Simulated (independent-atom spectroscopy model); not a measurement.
**Angle-resolved photoemission from 1.5 nm NiO on InP**

Model calculation of the angle-resolved photoelectron peak ratio of a uniform film on a substrate, with effective attenuation lengths from TPP-2M inelastic mean free paths (nominal band gaps) corrected for elastic scattering by the single-scattering albedo, Dirac-Hartree-Slater cross sections, magic-angle geometry in the dipole approximation. Angles are from the surface normal. Film NiO (5.88 g/cm³) on InP (4.81 g/cm³), photon energy 5414.7 eV, peaks Ni 2s (film) and In 2p3/2 (substrate).

Attenuation lengths: 5.84 nm for the film peak in the film, 2.50 nm for the substrate peak in the film and 2.98 nm in the substrate.

The ratio is R = R∞·[1 − exp(−d/(L_f cos θ))]/exp(−d/(L_s cos θ)), with L_f and L_s the first two lengths and R∞ = 0.5005 the ratio of the bulk signals, which holds the third.

```csv
emission angle (°),film/substrate ratio
0,0.207
10,0.212
20,0.227
30,0.257
40,0.313
45,0.357
50,0.420
55,0.515
```
